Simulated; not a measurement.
A starting guess for Ag:

```
CELL_PARAMETERS angstrom
      0.00000     2.04500     2.04500
      2.04500     0.00000     2.04500
      2.04500     2.04500     0.00000
ATOMIC_POSITIONS crystal
  Ag 0.00000 0.00000 0.00000
```

Question: What pressure does r²SCAN+D4 (plane waves, PAW) find here?

Answer: -0.5 GPa.

Question: Cell and atoms are relaxed under the start's symmetry. What changes?

Answer: The volume shrinks by 0.5 % and the energy changes by 0 meV/atom; space group Fm-3m. Structure at the end of this first relaxation, on a coarse k-mesh:
```
CELL_PARAMETERS angstrom
      0.00000     2.04192     2.04192
      2.04192     0.00000     2.04192
      2.04192     2.04192     0.00000
ATOMIC_POSITIONS crystal
  Ag 0.00000 0.00000 0.00000
```

The cell was relaxed with r²SCAN+D4 under the symmetry of its start. No spin polarisation was allowed. The pairwise dispersion correction was not fitted to metals.

Potentials: the later of the program's two PAW sets.
